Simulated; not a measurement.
**Mixing Gd and Bi in the structure of GdB2**

All numbers are calculated (PBE, collinear spin where a start has a moment, no spin-orbit coupling; PAW set soft_2, 420 eV, k-mesh 6×6×4), not measured.

End member GdB2, relaxed:

```cif
data_structure
_symmetry_space_group_name_H-M 'P6/mmm'
_symmetry_Int_Tables_number 191
_cell_length_a 3.2998
_cell_length_b 3.2998
_cell_length_c 3.9452
_cell_angle_alpha 90.000
_cell_angle_beta 90.000
_cell_angle_gamma 120.000
_cell_volume 37.20
loop_
_atom_site_label
_atom_site_type_symbol
_atom_site_symmetry_multiplicity
_atom_site_Wyckoff_symbol
_atom_site_fract_x
_atom_site_fract_y
_atom_site_fract_z
_atom_site_occupancy
Gd1 Gd 1 a 0.00000 0.00000 0.00000 1
B1 B 2 d 0.33333 0.66667 0.50000 1
```

The end members, relaxed in this structure: Gd: 12.40 Å³ an atom; Bi: 13.78 Å³ an atom. The 6 Gd sites of a small cell are then shared in one or more ways, and cell and atoms relax.

Problem. Do the two mix?

Solution. 

| sites taken | mixing energy (meV a mixed site) | volume (Å³ an atom) | volume over the mean of the ends (%) | moment (μB) |
| --- | --- | --- | --- | --- |
| 5 Gd, 1 Bi | -88 | 12.44 | -1.5 | 35.0 |

The mixed cell lies below the line between these two end members. The end members were relaxed in their own small cells and meshes; in the cell and mesh used here they stand at -0.01 and -0.11 GPa, so excess volumes under about 1 % aren't settled.

One relaxed mixed cell (Gd5BiB12):

```
mixed
1.0
     4.9000   -2.8289    0.0000
    -4.9002   -2.8292   -0.0002
    -0.0001   -0.0002   -8.0773
Gd Bi B
5 1 12
Direct
  0.9989 0.9997 0.4994
  0.9989 0.9997 0.9993
  0.3322 0.6664 0.9994
  0.6656 0.3330 0.4993
  0.6656 0.3330 0.9994
  0.3322 0.6664 0.4993
  0.9924 0.3265 0.2393
  0.9924 0.3265 0.7594
  0.3322 0.0063 0.2393
  0.3323 0.0062 0.7594
  0.6721 0.6664 0.2393
  0.6721 0.6664 0.7594
  0.3322 0.3265 0.2393
  0.3323 0.3265 0.7594
  0.6721 0.0062 0.2393
  0.6721 0.0062 0.7594
  0.9924 0.6664 0.2393
  0.9924 0.6663 0.7594
```

Caveats: Gd without a U keeps its half-filled shell, but its 4f levels lie too near the Fermi level; open f or d shells may hold a state above the lowest; a small cell repeats its arrangement periodically, so this isn't a truly random crystal; the end members kept the symmetry of the structure while the mixed cells were free to distort, which can lower these; the end members relaxed to cells of unlike shape, which enters the mixing energy; an end member made by putting another element on the site need not exist, and other phases weren't compared.

Wall time of the runs, where recorded: PBE single point (2 runs, 18 atoms), 2.7 to 19 s each; PBE cell relaxation (3 runs, 3 to 18 atoms), 4.1 s to 13 min each. They ran on 8 threads of Arm Neoverse V1. Launch command: `dft run input.yaml --threads 8 --pin off --max-ram 14336MiB --backend cpu --events-out ev --progress --plain --runs-dir out`. This isn't a like-for-like benchmark. The hosts were shared with other jobs. The program was a development build.
